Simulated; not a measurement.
A starting guess for TaTe:

```yaml
crystal:
  lattice:
    - [1.76583, -5.36935, 0.00000]
    - [1.76583, 5.36935, 0.00000]
    - [0.00000, 0.00000, 4.43186]
  atoms:
    - { symbol: Te, position: [0.63900, 0.36100, 0.25000] }
    - { symbol: Ta, position: [0.91800, 0.08200, 0.25000] }
    - { symbol: Te, position: [0.36100, 0.63900, 0.75000] }
    - { symbol: Ta, position: [0.08200, 0.91800, 0.75000] }
```

Task: What pressure and largest force component does the unnamed program at the PBE level (PAW) find here?

Result: 5.1 GPa and 0.26 eV/Å.

Task: Cell and atoms are relaxed under the start's symmetry. What changes?

Result: The volume grows by 4.4 % and the energy changes by -78 meV/atom; space group Cmcm. Structure at the end of this first relaxation, on a coarse k-mesh:
```yaml
crystal:
  lattice:
    - [1.80919, -5.07809, 0.00000]
    - [1.80919, 5.07809, 0.00000]
    - [0.00000, 0.00000, 4.77321]
  atoms:
    - { symbol: Te, position: [0.63690, 0.36310, 0.25000] }
    - { symbol: Ta, position: [0.92274, 0.07726, 0.25000] }
    - { symbol: Te, position: [0.36310, 0.63690, 0.75000] }
    - { symbol: Ta, position: [0.07726, 0.92274, 0.75000] }
```

The start of the workflow was typed in or built on a structure type; neither database checked (COD, Materials Project) lists it. Whether it is the stable phase at ambient conditions was not checked. Symmetry was held in the PBE relaxation; whether a distortion lowers the energy is not shown. No spin polarisation was allowed. Spin–orbit coupling is left out wherever it is not named.

Potentials: the earlier of the program's two PAW sets.
